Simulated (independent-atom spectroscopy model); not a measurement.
Model calculation of the angle-resolved photoelectron peak ratio of a uniform film on a substrate, with effective attenuation lengths from TPP-2M inelastic mean free paths (nominal band gaps) corrected for elastic scattering by the single-scattering albedo, Dirac-Hartree-Slater cross sections, magic-angle geometry in the dipole approximation. Angles are from the surface normal. Film IrO₂ (10.8 g/cm³) on Si (2.33 g/cm³), photon energy 9251.7 eV, peaks Ir 3p3/2 (film) and Si 1s (substrate).

Attenuation lengths: 5.99 nm for the film peak in the film, 6.56 nm for the substrate peak in the film and 12.1 nm in the substrate.

Question: The model is R = R∞·[1 − exp(−d/(L_f cos θ))]/exp(−d/(L_s cos θ)), with L_f and L_s the lengths of the film and substrate peaks in the film, and R∞ = 1.587 the ratio of the two bulk signals. How thick is the film?

```
emission angle (°)  film/substrate ratio
                 0                 0.131
                10                 0.133
                20                 0.140
                30                 0.152
                40                 0.173
                45                 0.188
                50                 0.208
                55                 0.235
```

Answer: d = 0.48 nm. At normal emission 1 − exp(−d/L_f) = 0.0769 and exp(−d/L_s) = 0.929, which gives R ≈ 0.131.
